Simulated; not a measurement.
WP₄Si₂:
```
CELL_PARAMETERS angstrom
      3.45633     0.00000     0.00000
     -1.72817     2.99327     0.00000
      0.00000     0.00000    45.00000
ATOMIC_POSITIONS crystal
  P  0.33333 0.66667 0.39692
  Si 0.66667 0.33333 0.41920
  P  0.66667 0.33333 0.46864
  W  0.00000 0.00000 0.50000
  P  0.66667 0.33333 0.53136
  Si 0.66667 0.33333 0.58080
  P  0.33333 0.66667 0.60308
```
Free-standing layer in the xy plane with vacuum along z and no interaction between images.

Relaxed with r²SCAN+D4.

Q: All from DFT-r²SCAN+D4 with PAW potentials, unless another level is named. Give the gap with spin–orbit coupling.

A: 0.34 eV.

Q: What about the HSE06 ionisation potential?

A: 5.31 eV.

Q: Give the band gap.

A: 0.58 eV (direct).

Q: Give the electron effective mass, in the valley at K.

A: 0.17 mₑ.

Space group P-6m2 (MA2Z4 (prismatic core, outer Z over the empty site)-type). The layer was typed in or built on a layer type; whether it exists free-standing was not checked. The cell was relaxed with r²SCAN+D4 under the symmetry of its start; whether a distortion lowers the energy is not shown. No spin polarisation was allowed. Scalar-relativistic: spin–orbit coupling is off unless named, which matters more the heavier the elements.

Potentials: the later of the program's two PAW sets.
